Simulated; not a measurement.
A starting guess for Si$_{3}$N$_{4}$ in the spinel structure (the high-pressure γ phase, not the ordinary α or β phase):

```
CELL_PARAMETERS angstrom
      0.00000     3.94460     3.94460
      3.94460     0.00000     3.94460
      3.94460     3.94460     0.00000
ATOMIC_POSITIONS crystal
  Si 0.62500 0.62500 0.62500
  Si 0.12500 0.62500 0.62500
  Si 0.62500 0.12500 0.62500
  Si 0.62500 0.62500 0.12500
  Si 0.25000 0.25000 0.25000
  Si 0.00000 0.00000 0.00000
  N  0.86260 0.86260 0.86260
  N  0.41220 0.86260 0.86260
  N  0.86260 0.41220 0.86260
  N  0.86260 0.86260 0.41220
  N  0.38740 0.38740 0.38740
  N  0.83780 0.38740 0.38740
  N  0.38740 0.83780 0.38740
  N  0.38740 0.38740 0.83780
```

**Question.** What pressure and largest force component does plane-wave PAW PBE find here?

**Answer.** -6.1 GPa and 1.46 eV/Å.

**Question.** Cell and atoms are relaxed under the start's symmetry. What changes?

**Answer.** The volume shrinks by 3.8 % and the energy changes by -58 meV/atom; space group Fd-3m. Structure at the end of this first relaxation, on a 5×5×5 k-mesh:
```
CELL_PARAMETERS angstrom
      0.00000     3.89466     3.89466
      3.89466     0.00000     3.89466
      3.89466     3.89466     0.00000
ATOMIC_POSITIONS crystal
  Si 0.62500 0.62500 0.62500
  Si 0.12500 0.62500 0.62500
  Si 0.62500 0.12500 0.62500
  Si 0.62500 0.62500 0.12500
  Si 0.25000 0.25000 0.25000
  Si 0.00000 0.00000 0.00000
  N  0.86754 0.86754 0.86754
  N  0.39737 0.86754 0.86754
  N  0.86754 0.39737 0.86754
  N  0.86754 0.86754 0.39737
  N  0.38246 0.38246 0.38246
  N  0.85263 0.38246 0.38246
  N  0.38246 0.85263 0.38246
  N  0.38246 0.38246 0.85263
```

Symmetry was held in the PBE relaxation.

Potentials: the later of the program's two PAW sets.
